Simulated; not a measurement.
ZrFe₂: computed property card

ZrFe2:
```
ZrFe2
1.0
    0.00000     3.51469     3.51469
    3.51469     0.00000     3.51469
    3.51469     3.51469     0.00000
Zr Fe
2 4
Direct
  0.00000   0.00000   0.00000
  0.25000   0.25000   0.25000
  0.62500   0.62500   0.12500
  0.62500   0.12500   0.62500
  0.62500   0.62500   0.62500
  0.12500   0.62500   0.62500
```
The run is spin-polarised; directions of the spins, atom by atom: ↓ ↓ ↑ ↑ ↑ ↑.

Space group Fd-3m (No. 227), cubic Laves (MgCu2 type); conventional cell a = b = c = 7.0294 Å, α = β = γ = 90.00°.

Method: DFT-PBE with PAW potentials. Geometry: relaxed at this level of theory. Other levels are named where they apply.

**Cell and energy**

* **Volume per atom**: 14.47 Å³
* **Density**: 7.76 g/cm³
* **Formation energy from the elements (no fitted shifts)**: -29 kJ/mol of atoms

**Electronic structure**

* **Electronic character**: metallic (no gap)
* **Density of states at the Fermi level**: 0.72 states/eV per atom (mean over ±0.08 eV)

**Magnetism**

Magnetic order: ferrimagnetic
Net moment: 1.02 μB per atom

**Mechanics**

Bulk modulus (Birch–Murnaghan fit): 151 GPa
Pressure derivative B′: 4.6
Mechanical stability: stable (all eigenvalues of C positive)
Hill bulk and shear moduli: 149 and 70.4 GPa
Young's modulus: 182 GPa
Poisson's ratio: 0.30
Debye temperature from the elastic constants: 411 K

**Charges**

- Bader charges: Zr +1.24, Fe -0.62 e

The first step of the workflow began from a Materials Project structure, measured or hypothetical; the Crystallography Open Database files this formula in space group No. 227, but the cells were not matched. Whether it is the stable phase at ambient conditions was not checked. The cell was relaxed with PBE under the symmetry of its start, which this spin order keeps; whether a distortion lowers the energy is not shown. The final state is ferrimagnetic, chosen from 5 collinear starts compared on coarse meshes (ties went to the first, and starts can fall back to one state), not a proven ground state. As this level gives no gap, shear constants depend on the k-mesh and smearing (Fermi–Dirac, 0.1 eV here). The references are the lowest solids computed at this level, not always the standard phases. Scalar-relativistic: spin–orbit coupling is off unless named, which matters more the heavier the elements.

Potentials: the later of the program's two PAW sets.
